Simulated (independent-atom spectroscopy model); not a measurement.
# X-ray reflectivity of Ga₂O₃ / Sc / GaP / LiNbO₃ / InP

Model calculation of the specular X-ray reflectivity by Parratt recursion with Névot-Croce roughness and Henke factors; no beam divergence or background; θ is the grazing angle of incidence, not 2θ. Photon energy 8047.8 eV; layers from the top.

```
 layer  density (g/cm³)  thickness (nm)  roughness of its top (nm)
 Ga₂O₃             5.41            22.4                       0.29
    Sc             2.65            28.2                       0.49
   GaP             3.99            6.78                       0.72
LiNbO₃             4.35            1.68                       0.56
   InP             4.81       substrate                       0.56
```

(θ (°), log₁₀ R): (0.070, 0.00), (0.090, -0.01), (0.110, -0.01), (0.130, -0.01), (0.150, -0.01), (0.170, -0.01), (0.190, -0.01), (0.210, -0.02), (0.230, -0.02), (0.250, -0.03), (0.270, -0.03), (0.290, -0.06), (0.310, -0.09), (0.330, -0.21), (0.350, -0.74), (0.370, -1.36), (0.390, -1.41), (0.410, -1.08), (0.430, -1.07), (0.450, -1.23), (0.470, -1.54), (0.490, -2.21), (0.510, -2.26), (0.530, -1.98), (0.550, -1.99), (0.570, -1.83), (0.590, -1.71), (0.610, -1.88), (0.630, -2.42), (0.650, -2.73), (0.670, -2.59), (0.690, -2.90), (0.710, -2.67), (0.730, -2.26), (0.750, -2.21), (0.770, -2.44), (0.790, -2.71), (0.810, -2.77), (0.830, -2.97), (0.850, -3.51), (0.870, -3.27), (0.890, -2.89), (0.910, -2.78), (0.930, -2.79), (0.950, -2.86), (0.970, -2.97), (0.990, -3.14), (1.010, -3.39), (1.030, -3.75), (1.050, -3.74)

The reflectivity stays below one half from 0.35° on. Away from its ends the grid shows 5 minima deeper than 0.02 in log₁₀ R, and log₁₀ R is -3.7 at 1.05°. Above the critical angle this step would barely resolve the fastest fringes.
